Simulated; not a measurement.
InPS$_{4}$ in space group I-4 (No. 82; S on 8g, In on 2a, P on 2d), DFT-PBE with PAW potentials, all energies at zero smearing, with the estimated change up to a 700 eV cutoff added, with one set of potentials and settings (totals compare only within such a set). Cell of 6 atoms (4 S, 1 In, 1 P): -9964.014 eV.

| element | reference phase | E (eV/atom) |
|---|---|---|
| S | Fddd, 32 atoms in the cell | -902.0599 |
| In | I4/mmm, 1 atoms in the cell | -5597.8481 |
| P | Cmce, 4 atoms in the cell | -755.6743 |

Formation energy per atom, worked out: (-9964.014 − 4×(-902.0599) − 1×(-5597.8481) − 1×(-755.6743))/6 = -0.375 eV/atom (-36 kJ per mol of atoms), at 0 K, without zero-point energy or fitted corrections.

The workflow started from an entry of the Crystallography Open Database (COD). Whether it is the stable phase at ambient conditions was not checked. Symmetry was held in the PBE relaxation; its stability against distortions is not shown here. The references are the lowest solids computed at this level, not always the standard phases.

Potentials: the later of the program's two PAW sets.
